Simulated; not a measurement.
HgPd:
```cif
data_HgPd
_chemical_formula_sum 'Hg1 Pd1'
_space_group_name_H-M_alt 'P4/mmm'
_space_group_IT_number 123
_space_group_name_Hall '-P 4 2'
_cell_length_a 3.01772
_cell_length_b 3.01772
_cell_length_c 3.72515
_cell_angle_alpha 90.000
_cell_angle_beta 90.000
_cell_angle_gamma 90.000
loop_
_atom_site_label
_atom_site_type_symbol
_atom_site_symmetry_multiplicity
_atom_site_Wyckoff_symbol
_atom_site_fract_x
_atom_site_fract_y
_atom_site_fract_z
_atom_site_occupancy
Hg1 Hg 1 a 0.00000 0.00000 0.00000 1
Pd1 Pd 1 d 0.50000 0.50000 0.50000 1
```

Relaxed with PBEsol.

Decompose the optical modes at the zone centre into irreducible representations, and say which are infrared and Raman allowed.

Point group 4/mmm: Γ_opt = A2u + Eu. Infrared: A2u, Eu. Raman: none.

Assign frequencies (DFPT, PBEsol in a plane-wave PAW code).

Eu 126, A2u 167 cm⁻¹.

The workflow started from an entry of the Crystallography Open Database (COD). Its standing as an ambient phase is unchecked. The cell was relaxed with PBEsol under the symmetry of its start; of distortions, only those at the zone centre were tested. The run is not spin-polarised. As this level gives no gap, phonon frequencies hold no LO–TO term and depend on the k-mesh and smearing (Fermi–Dirac, 0.1 eV here). Spin–orbit coupling is left out wherever it is not named.

Potentials: the later of the program's two PAW sets.
